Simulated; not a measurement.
## AlH3, first-principles data

AlH3:
```xyz
8
Lattice="2.1720 1.2540 3.9243 -2.1720 1.2540 3.9243 0.0000 -2.5080 3.9243" Properties=species:S:1:pos:R:3 pbc="T T T"
Al     0.0000     0.0000     5.8864
Al     0.0000     0.0000     0.0000
H     -0.7545     1.2012     4.9054
H      0.7545    -1.2012     6.8675
H     -0.6631    -1.2540     4.9054
H      0.6631     1.2540     6.8675
H      1.4175     0.0528     4.9054
H     -1.4175    -0.0528     6.8675
```

Space group R-3c (No. 167); conventional cell a = 4.344 Å, b = 4.344 Å, c = 11.773 Å, α = 90.00°, β = 90.00°, γ = 120.00°.

Method: PBEsol in a plane-wave PAW code. Geometry: relaxed at this level of theory. Other levels are named where they apply.

**Cell and energy**

- Volume per atom = 8.02 Å³
- Density = 1.55 g/cm³
- Formation energy from the elements (no fitted shifts) = -0.025 eV/atom

**Electronic structure**

* **Band gap**: 2.36 eV (indirect)
* **Valence-band maximum**: off the standard path, at k = (0.115, 0.276, 0.469)
* **Conduction-band minimum**: at Γ
* **Smallest direct gap on the standard path**: 2.51 eV
* **Electron effective mass**: 0.19, 0.47, 0.47 mₑ (principal values)
* **Weight of the conduction-edge state by species (Voronoi cells)**: H 52 %, Al 48 %
* **Hole effective mass**: 0.65, 0.77, 4.4 mₑ (principal values)
* **Weight of the valence-edge state by species (Voronoi cells)**: H 91 %, Al 9 %
* **HSE06 gap on the PBEsol cell**: 3.66 eV

**Mechanics**

- Bulk modulus (Birch–Murnaghan fit): 35.2 GPa
- Pressure derivative B′: 5.7
- Elastic constants (relaxed ions, GPa): C11 = 86.5, C12 = -9.7, C13 = 19.2, C14 = -17.4, C33 = 123, C44 = 57.2
- Mechanical stability: stable (all eigenvalues of C positive)
- Hill bulk and shear moduli: 37.3 and 47.3 GPa
- Young's modulus: 99.7 GPa
- Poisson's ratio: 0.05
- Debye temperature from the elastic constants: 894 K

**Dielectric response**

Electronic dielectric constant ε∞ (DFPT): 4.96 (xx = yy), 5.17 (zz)
Static dielectric constant ε0 (ions relaxed, cell fixed): 11.6 (xx = yy), 14.4 (zz)
Born charges (a third of the trace): Al +2.67, H -0.89 e

**Phonons**

- Highest zone-centre frequency (without LO–TO term) = 1937 cm⁻¹
- Zone-centre stability = no imaginary mode at Γ
- Dynamical stability on the path = stable (no imaginary branch)
- Zero-point energy = 165.9 meV/atom
- Vibrational entropy at 300 K = 7.9 J/(K·mol of atoms)

The workflow started from a Materials Project entry (that database holds measured and hypothetical structures alike); the Crystallography Open Database files this formula in space group No. 167, but the cells were not matched. Its standing as an ambient phase is unchecked. The PBEsol relaxation kept the symmetry of its start. The references are the lowest solids computed at this level, not always the standard phases (solids in place of the gases).

Potentials: the later of the program's two PAW sets.
